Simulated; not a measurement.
Input and command of a plane-wave DFT calculation:

```yaml
crystal:
  lattice:
    - [0.0, -4.8524254661, 0.0]
    - [0.0, 0.0, -4.8524254661]
    - [11.7048509322, 0.0, 0.0]
  atoms:
    - { symbol: Zr, position: [0.75, 0.25, 0.0518206671] }
    - { symbol: Zr, position: [0.75, 0.25, 0.4663860036] }
    - { symbol: Zr, position: [0.75, 0.75, 0.2591033354] }
    - { symbol: Zr, position: [0.75, 0.75, 0.6736686719] }
    - { symbol: Zr, position: [0.25, 0.75, 0.0518206671] }
    - { symbol: Zr, position: [0.25, 0.75, 0.4663860036] }
    - { symbol: Zr, position: [0.25, 0.25, 0.2591033354] }
    - { symbol: Zr, position: [0.25, 0.25, 0.6736686719] }
    - { symbol: O, position: [1.0, 0.0, 0.7773100061] }
    - { symbol: O, position: [1.0, 0.0, 0.3627446695] }
    - { symbol: O, position: [0.5, 0.5, 0.1554620012] }
    - { symbol: O, position: [0.5, 0.5, 0.5700273378] }
basis:
  ecutwfc: 420
kpoints:
  mp_grid: { grid: [10, 10, 5] }
hamiltonian:
  xc: pbe
scf:
  occupations: { method: gaussian, width: 0.15 }
output:
  forces: true
  stress: true
  eigenvalues: true
```

```bash
dft run input.yaml --threads 2 --pin off --max-ram 5120MiB --backend cpu --events-out ev --progress --plain --runs-dir out
```

Processor: INTEL(R) XEON(R) PLATINUM 8581C CPU @ 2.30GHz (Emerald Rapids), 2 threads, on a host shared with other jobs.

**Question.** How long does it run, and how much memory does it take?

**Answer.** About 42 s on 2 threads of INTEL(R) XEON(R) PLATINUM 8581C CPU @ 2.30GHz (Emerald Rapids) (shared host), peak memory 1.5 GiB. It solves 72 bands at 93 k points (the mesh reduced by symmetry) with about 5387 plane waves, in 10 SCF iterations.
